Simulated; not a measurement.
## Polymorphs of NdSb2

Theory: DFT PBE, scalar-relativistic, plane waves, PAW, and for the lanthanide a 4f-in-core norm-conserving potential. All cells share a 660 eV cutoff and Γ-centred k meshes spaced at most about 0.3 Å⁻¹ (about 0.25 or finer for metals, 2π included). No spin polarisation.

Energies over the elements count from the elements' standard structures at the same level, with no fitted energy shifts.

These are static total energies at zero pressure. The comparison covers the computed candidates alone. These runs have no spin–orbit coupling, which can matter for Sb.

Invented guesses were relaxed alike, and ends that match in structure were merged. ΔE counts from the first row. Coordination counts Sb atoms around Nd (those within 1.25 times the shortest such distance or 1.15 times the sum of covalent radii, 1.27 where that leaves under three). The ends were matched against large subsets of the Crystallography Open Database and the Materials Project, so a missing match doesn't prove that a structure is unreported.

```
#        reached from                type and space group  atoms  Å³/atom  coordination  ΔE (meV/atom)  gap on mesh (eV)  in databases
1         random cell                    P4/mmm (No. 123)      3     32.8          Nd 8              0              0.00      no match
2  HfB2 type (P6/mmm)                    P6/mmm (No. 191)      3     29.9         Nd 12            214              0.00      no match
3  Sn2Ir type (Fm-3m)           fluorite, Fm-3m (No. 225)      3     34.6          Nd 8            317              0.00      no match
4  GdPt2 type (Fd-3m)  cubic Laves (C15), Fd-3m (No. 227)      6     29.6         Nd 12            389              0.00      no match
5         random cell                    P4/mmm (No. 123)      3     41.0          Nd 4            824              0.00      no match
```

The lowest: Space group P4/mmm (No. 123), tetragonal, a = 4.609 Å, c = 4.630 Å. Nd is surrounded by 8 Sb at 3.27 Å; Sb has 4 Sb at 3.26 Å and 4 Nd at 3.27 Å. Its energy over the elements is −0.67 eV/atom. Whether it is stable depends on the other phases of the system, which aren't compared here. An observed structure of this formula, if there is one, may be missing.

Space group P4/mmm (No. 123). a = 4.609 Å, b = 4.609 Å, c = 4.630 Å, α = 90.00°, β = 90.00°, γ = 90.00°
| atom | site | symmetry | x | y | z |
| --- | --- | --- | --- | --- | --- |
| Nd | 1a | 4/mmm | 0.0000 | 0.0000 | 0.0000 |
| Sb | 2e | mmm. | 0.0000 | 0.5000 | 0.5000 |

The second: Space group P6/mmm (No. 191), hexagonal, a = 5.147 Å, c = 3.915 Å. Nd is surrounded by 12 Sb at 3.56 Å and 2 Nd at 3.91 Å; around Sb lie 3 Sb at 2.97 Å, 6 Nd at 3.56 Å and 2 Sb at 3.91 Å. Counting Sb atoms around Nd, the first has Nd 8 and the second has Nd 12. The second holds Sb–Sb nets (shortest 2.97 Å); in the first the shortest Sb–Sb distance is 3.26 Å, near bonding range too. Cells relaxed within their symmetry can be saddle points. Some types were kept out of the candidates beforehand, so the set may lack a known form.

The lanthanide is trivalent by construction, without f bands, f moments or other valences. The reference runs of the other elements, and any phases without the lanthanide, used 420 eV, which shifts energies against them by under 10 meV/atom. The lanthanide's reference is the lowest of its hcp, dhcp and fcc cells.
